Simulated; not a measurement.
CmPd (CsCl-type structure, lowered slightly to P4/mmm when read at 0.01 Å)

The computed numbers are results of PBE, scalar-relativistic (collinear spin) in a plane-wave PAW code at 420 eV, 10×10×5 k-mesh, Gaussian smearing of 0.05 eV; PAW files: the program's generated set soft_2.

```yaml
crystal:
  lattice:
    - [3.55732, 0.00000, 0.00000]
    - [0.00000, 3.57127, 3.57127]
    - [0.00000, 0.00000, 7.14254]
  atoms:
    - { symbol: Cm, position: [0.00000, 0.00000, 0.00000] }
    - { symbol: Pd, position: [0.50000, 0.50000, 0.00000] }
    - { symbol: Cm, position: [0.00000, 0.00000, 0.50000] }
    - { symbol: Pd, position: [0.50000, 0.50000, 0.50000] }
```

The cell came from substitution into a structure type; no database entry of this phase was matched, which doesn't show that none exists.

Magnetic state: antiferromagnetic, site spin moments Cm 6.75, -6.75 μB.

The cell is relaxed to zero pressure at this level.

Path: Γ–X–M–Γ–Z–R–A–Z | X–R | M–A, with Γ = (0.000, 0.000, 0.000), X = (0.000, -0.500, 0.000), M = (0.000, -1.000, -1.000), Z = (-0.500, 0.000, 0.000), R = (-0.500, -0.500, 0.000), A = (-0.500, -1.000, -1.000) in reciprocal vectors of the calculation's cell.

The run's cell is 2 times the crystal's primitive cell, to hold the magnetic order, so the bands are folded: in its zone Γ = M, Z = A, which the primitive cell's zone keeps apart.

Task: Is it a metal or an insulator, and if it has a gap, where are the band edges on this path?

Result: A metal: bands cross the Fermi level.

Levels between -4 and 4 eV from the Fermi level at the path's named points (both spins alike):
```tsv
point	below E_F (eV)	above E_F (eV)
Γ and M	-3.37 -3.37 -3.16 -3.16 -3.03 -3.03 -3.00 -2.98 -2.91 -2.77 -2.76 -2.76 -2.08 -1.06	0.51 0.51 0.72 0.72 0.87 0.91 0.94 1.23 1.48 2.22 2.42 2.42
X	-3.55 -3.48 -3.42 -3.42 -3.42 -3.26 -3.17 -3.17 -3.03 -2.75 -2.75 -2.73 -2.53 -2.41 -2.41 -2.23 -1.88 -0.58 -0.58	0.03 0.65 0.95 0.95 0.98 1.04 1.04 1.18 1.24 1.80 2.25 2.25 2.78
Z and A	-3.98 -3.48 -3.39 -3.39 -3.25 -3.23 -3.18 -3.02 -3.02 -2.98 -2.91 -2.91 -2.57 -2.44 -2.44 -2.33 -2.05 -2.04 -1.36 -1.36 -1.32 -0.63	0.33 0.61 0.87 0.95 0.95 0.98 1.03 1.03 2.32 2.32
R	-3.45 -3.38 -3.38 -3.33 -3.16 -3.11 -3.07 -3.05 -3.05 -2.93 -2.93 -2.08 -2.08 -1.03 -1.03	0.36 0.62 0.69 0.69 0.74 0.93 0.93 1.84 2.04 2.40 2.47 2.47 2.54
```

Without a U the 5f levels of Cm lie too near the Fermi level, so their share of the states there, and what hangs on it, is overstated. Spin–orbit coupling, which matters for such heavy elements, is left out. The run wasn't fully tested for a lower electronic state. Site moments are of spin, integrated over atomic spheres.

Time and hardware: the run behind this (4 atoms in its input, 2 SCF iterations) needed 4.3 min on 2 threads (processor not recorded). The program was a development build.
